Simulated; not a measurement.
Zr:
```yaml
crystal:
  lattice:
    - [5.04224, 0.00000, 0.00000]
    - [-2.52112, 4.36671, 0.00000]
    - [0.00000, 0.00000, 3.14867]
  atoms:
    - { symbol: Zr, position: [0.00000, 0.00000, 0.00000] }
    - { symbol: Zr, position: [0.33333, 0.66667, 0.50000] }
    - { symbol: Zr, position: [0.66667, 0.33333, 0.50000] }
```

Relaxed with PBE. Special points in fractions of this cell's reciprocal vectors: Γ (0.000, 0.000, 0.000); M (0.500, 0.000, 0.000); K (0.333, 0.333, 0.000); A (0.000, 0.000, 0.500); L (0.500, 0.000, 0.500); H (0.333, 0.333, 0.500).

### Question
List the band energies nearest the Fermi level at these points for PBE with spin–orbit coupling (plane waves, PAW).

### Answer
In eV from the Fermi level; about four levels below and three above (degenerate sets whole), none deeper than 8.9 eV; points with the same levels are listed once.

```tsv
k	below	above
Γ	-0.45 -0.45 -0.22 -0.22	0.79 0.79 1.52 1.52
M	-0.52 -0.52 -0.03 -0.03	0.64 0.64 1.09 1.09
K	-0.49 -0.49 -0.09 -0.09	0.14 0.14 0.56 0.56
A	-1.89 -1.89 -1.42 -1.42	1.10 1.10 1.20 1.20
L	-0.82 -0.82 -0.53 -0.53	0.27 0.27 0.88 0.88
H	-1.09 -1.09 -1.07 -1.07	0.48 0.48 0.55 0.55
```

Space group P6/mmm. This is a known high-pressure phase of the composition, computed here at zero pressure and temperature. The cell was relaxed with PBE under the symmetry of its start; whether a distortion lowers the energy is not shown. The run is not spin-polarised.

Potentials: the later of the program's two PAW sets.
